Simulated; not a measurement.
A distorted cell of SiO₂ (space group Fd-3m):

```xyz
6
Lattice="0.0000 3.6891 3.6891 3.6891 0.0000 3.6891 3.6891 3.6891 0.0000" Properties=species:S:1:pos:R:3 pbc="T T T"
Si     5.5336     5.5336     5.5336
Si     3.6891     3.6891     3.6891
O      2.7526     2.7408     4.5711
O      2.7526     4.6374     2.8071
O      4.6256     4.6374     4.5711
O      4.6256     2.7408     2.8071
```

All values below come from LDA (plane waves to 420 eV, PAW, scalar-relativistic). k mesh 8×8×8 (Γ-centred), Fermi-Dirac smearing 0.05 eV. Compression counts positive. SiO2 was relaxed with its symmetry unable to fall. This is a high-temperature form of SiO2.

What forces act on the atoms (eV/Å, Cartesian)?


```csv
atom,Fx,Fy,Fz
Si1,0.000,0.000,0.000
Si2,0.000,0.000,0.000
O3,0.101,0.184,0.283
O4,0.101,-0.184,-0.283
O5,-0.101,-0.184,0.283
O6,-0.101,0.184,-0.283
```

(For displaced atoms, the force is minus the slope of the energy, and its curvature is a force constant, which sets phonon frequencies.)
